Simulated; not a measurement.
The cell whose phonons are given is a generated cell of Cr: the first start was made by placing the elements on the sites of a structure type, and the end was not matched to a known phase here, so it may be hypothetical. Known forms of Cr include space group No. 229.

Phonons of a relaxed structure of Cr by density-functional perturbation theory (low response-accuracy setting, no LO–TO term) at Γ and zone-boundary points with q components 0 or ½ of the primitive reciprocal vectors. Method: PBE (plane waves to 420 eV, PAW, scalar-relativistic). Γ-centred k-mesh 16×16×16, Fermi–Dirac smearing 0.05 eV. The values are rounded to 5 cm⁻¹; in metals and narrow-gap cells they move by 10 % and more with mesh and smearing.

```xyz
2
Lattice="0.0000 2.5477 2.5477 2.5477 0.0000 2.5477 2.5477 2.5477 0.0000" Properties=species:S:1:pos:R:3 pbc="T T T"
Cr     1.2739     1.2739     1.2739
Cr     0.0000     0.0000     0.0000
```

Space group Fd-3m (No. 227), diamond type.

| q | wavenumbers (cm⁻¹; i marks imaginary) |
|---|---|
| Γ | 150i (×3), 0 (×3) |
| L (½, 0, 0) | 220i, 120i (×2), 95 (×2), 220 |
| X (½, ½, 0) | 215i (×2), 55i (×2), 135 (×2) |

Question: What do these wavenumbers say about the structure?

Answer: It is dynamically unstable: imaginary modes at Γ (150i cm⁻¹), L (½, 0, 0) (220i cm⁻¹), X (½, ½, 0) (215i cm⁻¹).

Question: The atoms are displaced along the most unstable mode at L (½, 0, 0) (largest move 0.15 Å) and cell and atoms are relaxed. What results?

Answer: The pattern moves Cr by 1.00 (largest amplitude of each element, relative to the largest of all) and lowers the symmetry to R-3m (No. 166) in a cell of 4 atoms. On relaxation it does not go back: it reaches R-3m (No. 166), 1.51 eV/atom below the parent; volume -21.2 %.

```cif
data_Cr12
_chemical_formula_sum 'Cr12'
_space_group_name_H-M_alt 'R-3m :H'
_space_group_IT_number 166
_space_group_name_Hall '-R 3 2"'
_cell_length_a 3.73002
_cell_length_b 3.73002
_cell_length_c 12.97540
_cell_angle_alpha 90.000
_cell_angle_beta 90.000
_cell_angle_gamma 120.000
loop_
_atom_site_label
_atom_site_type_symbol
_atom_site_symmetry_multiplicity
_atom_site_Wyckoff_symbol
_atom_site_fract_x
_atom_site_fract_y
_atom_site_fract_z
_atom_site_occupancy
Cr1 Cr 6 c 0.00000 0.00000 0.30158 1
Cr2 Cr 6 c 0.00000 0.00000 0.10891 1
```
(The calculation used a cell of 4 atoms; values per cell refer to that cell.)

Question: The atoms are displaced along the most unstable mode at X (½, ½, 0) (one member of a degenerate set) (largest move 0.15 Å) and cell and atoms are relaxed. What results?

Answer: The pattern moves Cr by 1.00 (largest amplitude of each element, relative to the largest of all) and lowers the symmetry to P2₁2₁2₁ (No. 19) in a cell of 4 atoms. On relaxation it does not go back: it reaches Pnma (No. 62), 1.97 eV/atom below the parent; volume -28.9 %.

```cif
data_Cr4
_chemical_formula_sum 'Cr4'
_space_group_name_H-M_alt 'Pnma'
_space_group_IT_number 62
_space_group_name_Hall '-P 2ac 2n'
_cell_length_a 4.71113
_cell_length_b 4.17708
_cell_length_c 2.38866
_cell_angle_alpha 90.000
_cell_angle_beta 90.000
_cell_angle_gamma 90.000
loop_
_atom_site_label
_atom_site_type_symbol
_atom_site_symmetry_multiplicity
_atom_site_Wyckoff_symbol
_atom_site_fract_x
_atom_site_fract_y
_atom_site_fract_z
_atom_site_occupancy
Cr1 Cr 4 c 0.12054 0.25000 0.36879 1
```

No spin polarisation in the result. A magnetic state may lie lower.
